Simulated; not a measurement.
## Y: stiffness from a series of strains

```yaml
crystal:
  lattice:
    - [3.65150, 0.00000, 0.00000]
    - [-1.82575, 3.16229, 0.00000]
    - [0.00000, 0.00000, 5.74740]
  atoms:
    - { symbol: Y, position: [0.33333, 0.66667, 0.25000] }
    - { symbol: Y, position: [0.66667, 0.33333, 0.75000] }
```

Atom numbers follow the list: Y1, Y2.

Conventional cell: a = 3.651 Å, b = 3.651 Å, c = 5.747 Å, α = 90.00°, β = 90.00°, γ = 120.00°. Around Y (atom 1) lie 12 Y at 3.56 to 3.65 Å.

The geometry is COD entry 1539818, unchecked; take it as a test cell.

The calculation used an electronic-structure code, DFT, LDA, all-electron LAPW, scalar-relativistic.

Sampling and basis: a Γ-centred 12×12×7 k mesh, Fermi–Dirac smearing of 0.08 eV, basis error target 0.25 meV/atom, no spin polarisation.

The strain is applied along the Cartesian axes of the cell as listed (the other components stay zero). Fractional coordinates are held (clamped ions).

σ is the change of stress from the unstrained cell, whose pressure is -3.91 GPa (positive in compression); in σ tension is positive, so slopes are stress–strain coefficients at that pressure. In a metal the k mesh adds noise.

Only quantities that a quadratic follows smoothly over the whole series are listed; rougher ones are left out.

```tsv
εxx = εyy	σzz (GPa)	σxx (GPa)
-0.0200	-0.72	-1.71
0.0000	0.00	0.00
0.0100	0.30	0.78
0.0200	0.57	1.52
```

Problem. Fit the series and read off the stiffness at zero strain.

Solution. Least-squares fits y = p0 + p1 x + p2 x² to the rows give σzz (GPa): p1 = 32.2, p2 = -180; σxx (GPa): p1 = 80.7, p2 = -230. So C13 + C23 = 32 GPa and C11 + C12 = 81 GPa, for these axes.

Problem. One run, at εxx = εyy = -0.0100, is withheld. Predict its row.

Solution. The fits give -0.34, -0.83; the run gave -0.34, -0.83.

Run times: 5 timed runs behind this (inputs of 2 atoms) needed 9.3 to 24 s of wall time each (median 9.4 s), on one thread of Arm Neoverse V2 or Intel Xeon 6975P-C (Granite Rapids). Launch command: `dft run input.yaml --threads 1 --pin off --max-ram 3072MiB --backend cpu --events-out ev --progress --plain --runs-dir out`. The hosts were shared with other jobs. The program was a development build.
